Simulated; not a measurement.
One crystal and one scan (energy over volume and axial ratio) at two levels, PBEsol (plane waves to 420 eV, PAW, scalar-relativistic) and PBE (plane waves to 420 eV, PAW, scalar-relativistic), each from its own relaxed cell and on its own mesh. The cell shown is that of PBEsol.

PbS (rock salt)

```xyz
2
Lattice="0.0000 2.9514 2.9514 2.9514 0.0000 2.9514 2.9514 2.9514 0.0000" Properties=species:S:1:pos:R:3 pbc="T T T"
Pb     2.9514     2.9514     2.9514
S      0.0000     0.0000     0.0000
```

The relaxed cell is deformed in two ways at once: its volume V is scaled, and at that volume it is stretched along z (the c axis of the conventional cell) so that c/a changes. Fractional atomic positions are held.

E stands for the smeared free energy. PbS was relaxed with its symmetry unable to fall. Spin-orbit coupling is left out, though Pb is heavy. The relaxation of PbS began in P3_121 and ended in Fm-3m (rock salt). Percentages come from the unrounded values. Both scans cover V/V₀ from 0.960 to 1.040 and (c/a)/(c/a)₀ from 0.960 to 1.040.

Results of PBEsol:

| Quantity | Result |
|---|---|
| Lattice constant a (Å) | 5.903 |
| Shear modulus C′ = (C11 − C12)/2 (fit, atoms clamped) (GPa) | 66 |

Q: Estimate the PBE values.

A: 
| quantity | PBE | PBEsol − PBE |
|---|---|---|
| Lattice constant a (Å) | 6.009 | -0.106 (-1.8 %) |
| Shear modulus C′ = (C11 − C12)/2 (fit, atoms clamped) (GPa) | 54 | +12 (+23 %) |

PBEsol gives the higher value for: shear modulus C′. PBEsol gives the lower value for: lattice constant a. Neither level is exact: the differences show how much the result hangs on the functional.

(Under strain, the slope of the energy per volume gives the stress and its curvature an elastic modulus.)
